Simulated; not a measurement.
Nb:
```
CELL_PARAMETERS angstrom
      4.83287     0.00000     0.00000
     -2.41644     4.18539     0.00000
      0.00000     0.00000     2.64634
ATOMIC_POSITIONS crystal
  Nb 0.00000 0.00000 0.00000
  Nb 0.66667 0.33333 0.50000
  Nb 0.33333 0.66667 0.50000
```

Relaxed with PBEsol. Special points in fractions of this cell's reciprocal vectors: Γ (0.000, 0.000, 0.000); M (0.500, 0.000, 0.000); K (0.333, 0.333, 0.000); A (0.000, 0.000, 0.500); L (0.500, 0.000, 0.500); H (0.333, 0.333, 0.500).

List the band energies nearest the Fermi level at these points for PBEsol (plane waves, PAW).

In eV from the Fermi level; about four levels below and three above (degenerate sets whole), none deeper than 8.9 eV; points with the same levels are listed once.

| k | below | above |
|---|---|---|
| Γ | -1.22 -1.22 -1.22 -1.22 -1.08 | 0.60 0.60 3.04 3.04 |
| M | -1.90 -1.66 -1.11 -0.96 | 1.60 2.05 3.14 |
| K | -1.65 -0.29 -0.03 -0.03 | 2.72 2.75 2.75 |
| A | -1.90 -0.72 -0.14 -0.14 | 1.17 1.17 3.76 3.76 |
| L | -2.57 -1.25 -1.04 -0.71 | 0.87 0.87 1.84 |
| H | -2.57 -2.57 -2.09 -2.09 -1.30 | 0.08 0.08 0.90 0.90 |

Space group P6/mmm. The start of the workflow was typed in or built on a structure type; neither database checked (COD, Materials Project) lists it. It is not the phase usual at ambient conditions (space group No. 229). Symmetry was held in the PBEsol relaxation. At this level the phase is dynamically unstable (imaginary phonons). The run is not spin-polarised. Scalar-relativistic: spin–orbit coupling is off unless named, which matters more the heavier the elements.

Potentials: the earlier of the program's two PAW sets. The files were generated under PBE; for other functionals the program regenerates the frozen cores, and for LDA and PBEsol the local potential too.
